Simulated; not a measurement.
Q: Band gap from LDA minus that from r²SCAN+D4 (eV), each on its own relaxed cell (plane waves, PAW; no spin–orbit coupling, no Hubbard U), over 16 phases of the class «crystals with elements from indium on»: what sign and size do you expect?

A: Mean -0.63 eV, median -0.63 eV, mean absolute 0.63 eV; eight in ten lie between -0.81 and -0.46 eV, and 0 % are above zero.

Some cases that may be named, with their rank among the 16 from the lowest: MgI2, CdI2 type -0.87 eV (rank 2); PbF2, fluorite -0.69 eV (rank 4); HPbBrO, Pnma (H on 4c, Pb on 4c, Br on 4c, O on 4c) -0.65 eV (rank 8); H4IN, Imm2 (H on 4c, H on 4d, I on 2b, N on 2a) -0.61 eV (rank 9); Ge2Sb2Te5, P-3m1 (Pearson symbol hP9) -0.38 eV (rank 15; not like for like, since Ge fills the outer cation layers of each block in the LDA cell and Sb fills them in the r²SCAN+D4 cell); WS2, R3m (W on 3a, S on 3a, S on 3a) -0.35 eV (rank 16).

The phases are those computed here (of each formula those with measured values and the lowest at some level), not a balanced benchmark, and neither functional is the truth. Apart from Ge2Sb2Te5, pairs that end in unlike spin orders or unlike minima (c/a over 6 % apart, 30 % for weakly bound crystals), magnets with 4f shells, solids of gases and phases set aside for tests are left out.

Not the usual ambient phase: PbF2, fluorite (the high-temperature form, which can persist at ambient conditions); WS2, R3m (W on 3a, S on 3a, S on 3a). Standing as an ambient phase not checked: HPbBrO, Pnma (H on 4c, Pb on 4c, Br on 4c, O on 4c); H4IN, Imm2 (H on 4c, H on 4d, I on 2b, N on 2a). Weakly bound layers, chains or molecules computed without a dispersion correction, so cells and soft constants are ill determined: MgI2, CdI2 type with LDA; HPbBrO, Pnma (H on 4c, Pb on 4c, Br on 4c, O on 4c) with LDA; Ge2Sb2Te5, P-3m1 (Pearson symbol hP9) with LDA; WS2, R3m (W on 3a, S on 3a, S on 3a) with LDA. Unstable at this level: H4IN, Imm2 (H on 4c, H on 4d, I on 2b, N on 2a) with LDA; H4IN, Imm2 (H on 4c, H on 4d, I on 2b, N on 2a) with r²SCAN+D4; Ge2Sb2Te5, P-3m1 (Pearson symbol hP9) with r²SCAN+D4. All cells were relaxed under the symmetry of their starts (and spin orders); stability against distortions was not tested throughout. Named crystals with no word on spin ran without spin polarisation. Scalar-relativistic: spin–orbit coupling is off unless named, which matters more the heavier the elements.

Potentials: the later of the program's two PAW sets.

The program is a plane-wave DFT code.
